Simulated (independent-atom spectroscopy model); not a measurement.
## Electron backscattering and penetration of SrLa₂Cu₂O₆

Material: SrLa₂Cu₂O₆, density 6.522 g/cm³ (from a DFT-relaxed cell). Monte Carlo simulation with 6000 electron tracks, free-atom Dirac elastic cross sections and the Joy-Luo stopping power; no straggling, secondaries or channelling.

Input settings:

```yaml
task: "sem"
elements: ["Sr", "La", "Cu", "O"]
counts: [1, 2, 2, 6]
density: 6.522   # g/cm^3
beam_energy: [10, 25, 30]   # keV
tilt: 60   # deg
```

Beam tilt 60° from the normal.

```tsv
beam (keV)	backscatter coefficient	mean exit energy / beam energy	depth holding 99 % of tracks (nm)	median deposition depth (nm)	radius holding 90 % of exits (nm)
10	0.52	0.78	410	110	260
25	0.55	0.80	1900	480	1100
30	0.54	0.80	2500	680	1500
```

Run: 1.9 s of CPU time on 1 thread of Intel(R) Xeon(R) Processor @ 2.60GHz (shared host), peak memory 0.87 GiB.
